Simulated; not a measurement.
BiBr3:
```xyz
8
Lattice="3.5942 6.2207 0.0000 -3.5942 6.2207 0.0000 -2.3665 0.0000 6.4804" Properties=species:S:1:pos:R:3 pbc="T T T"
Bi     0.0000     2.0698     0.0000
Bi     0.0000    10.3715     0.0000
Br    -3.5970     4.0852     4.8401
Br     1.2304     8.3561     1.6403
Br     1.2304     4.0852     1.6403
Br    -3.5970     8.3561     4.8401
Br     0.1362     6.2207     4.7990
Br    -2.5027     6.2207     1.6815
```

This is the r²SCAN+D4-relaxed structure.

### Question
All from DFT-r²SCAN+D4 with PAW potentials, unless another level is named. Estimate the Bader charges.

### Answer
Bi +1.52, Br -0.51 e.

Space group C2/m. The workflow started from a Materials Project entry (that database holds measured and hypothetical structures alike); the Crystallography Open Database files this formula in space group No. 12, but the cells were not matched. Whether it is the stable phase at ambient conditions was not checked. The cell was relaxed with r²SCAN+D4 under the symmetry of its start; whether a distortion lowers the energy is not shown. Spin–orbit coupling is left out wherever it is not named.

Potentials: the later of the program's two PAW sets.
